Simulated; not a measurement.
In PBE in a plane-wave PAW code, AlN in the rock salt structure (Fm-3m) relaxes to a = 4.071 Å. Al has 6 nearest neighbours from 2.04 Å (octahedral); N has 6 nearest neighbours from 2.04 Å (octahedral). Against the elements it lies at -1.19 eV/atom, with no fitted shifts.

The Kohn–Sham gap is 4.44 eV (indirect). The valence maximum lies at Γ and the conduction minimum at X (3 equivalent valleys). The electron mass is 0.33, 0.33, 0.58 mₑ (principal values).

The bulk modulus is 251 GPa.

This is a known high-pressure phase of the composition, computed here at zero pressure and temperature. The cell was relaxed with PBE under the symmetry of its start; its stability against distortions is not shown here. The references are the lowest solids computed at this level, not always the standard phases (solids in place of the gases).

Potentials: the later of the program's two PAW sets.
